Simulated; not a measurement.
Cu₃Sb:
```
Cu3Sb
1.0
    4.21071     0.00000     0.00000
    0.00000     5.39437     0.00000
    0.00000     0.00000     5.17193
Cu Sb
6 2
Cartesian
  2.10536   0.00000   1.42378
  0.00000   2.69719   3.74816
  0.00000   1.32687   0.73864
  0.00000   4.06750   0.73864
  2.10536   1.37031   4.43329
  2.10536   4.02406   4.43329
  0.00000   0.00000   3.40276
  2.10536   2.69719   1.76917
```

Relaxed with r²SCAN. Special points in fractions of this cell's reciprocal vectors: Γ (0.000, 0.000, 0.000); X (0.500, 0.000, 0.000); S (0.500, 0.500, 0.000); Y (0.000, 0.500, 0.000); Z (0.000, 0.000, 0.500); U (0.500, 0.000, 0.500); R (0.500, 0.500, 0.500); T (0.000, 0.500, 0.500).

Task: List the band energies nearest the Fermi level at these points for the unnamed program at the r²SCAN level (PAW).

Result: In eV from the Fermi level; about four levels below and three above (degenerate sets whole), none deeper than 8.9 eV; points with the same levels are listed once.

```tsv
k	below	above
Γ	-2.11 -1.94 -0.51 -0.27	0.36 1.44 1.88
X	-1.73 -1.73 -0.13 -0.13	3.02 3.02 3.35 3.35
S	-0.61 -0.61 -0.19 -0.19	0.72 0.72 4.49 4.49
Y	-1.71 -1.71 -0.62 -0.62	0.95 0.95 2.69 2.69
Z	-1.91 -1.38 -0.82 -0.36	0.93 1.92 3.05
U	-2.14 -2.14 -2.11 -2.11	0.08 0.08 1.83 1.83
R	-2.36 -2.36 -2.22 -2.22	3.98 3.98 4.35 4.35
T	-2.60 -2.60 -2.59 -2.59	0.09 0.09 0.40 0.40
```

Space group Pmmn. The first step of the workflow began from a Materials Project structure, measured or hypothetical; the Crystallography Open Database copy checked does not list it. Its standing as an ambient phase is unchecked. The cell was relaxed with r²SCAN under the symmetry of its start; whether a distortion lowers the energy is not shown. No spin polarisation was allowed. Spin–orbit coupling is left out wherever it is not named.

Potentials: the later of the program's two PAW sets.
